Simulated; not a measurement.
Data:

Te$_{3}$As$_{2}$:
```cif
data_As4Te6
_chemical_formula_sum 'Te6 As4'
_space_group_name_H-M_alt 'P 1'
_space_group_IT_number 1
_cell_length_a 7.60970
_cell_length_b 7.60970
_cell_length_c 10.01979
_cell_angle_alpha 85.430
_cell_angle_beta 94.570
_cell_angle_gamma 149.350
loop_
_space_group_symop_operation_xyz
  'x, y, z'
loop_
_atom_site_label
_atom_site_type_symbol
_atom_site_fract_x
_atom_site_fract_y
_atom_site_fract_z
_atom_site_occupancy
Te1 Te 0.03577 0.96423 0.28773 1
Te2 Te 0.96423 0.03577 0.71227 1
Te3 Te 0.77838 0.22162 0.33563 1
Te4 Te 0.22162 0.77838 0.66437 1
Te5 Te 0.37103 0.62897 0.03164 1
Te6 Te 0.62897 0.37103 0.96836 1
As1 As 0.61834 0.38166 0.43739 1
As2 As 0.38166 0.61834 0.56261 1
As3 As 0.20542 0.79458 0.14127 1
As4 As 0.79458 0.20542 0.85873 1
```

This is the r²SCAN+D4-relaxed structure.

All from r²SCAN+D4 in a plane-wave PAW code, unless another level is named. Give the Bader charges.

Te -0.13 to -0.09, As +0.10 to +0.22 e.

Space group C2/m. The first step of the workflow began from a Materials Project structure, measured or hypothetical; the Crystallography Open Database files this formula in space group No. 12, but the cells were not matched. Its standing as an ambient phase is unchecked. Symmetry was held in the r²SCAN+D4 relaxation; its stability against distortions is not shown here. Scalar-relativistic: spin–orbit coupling is off unless named, which matters more the heavier the elements.

Potentials: the later of the program's two PAW sets.
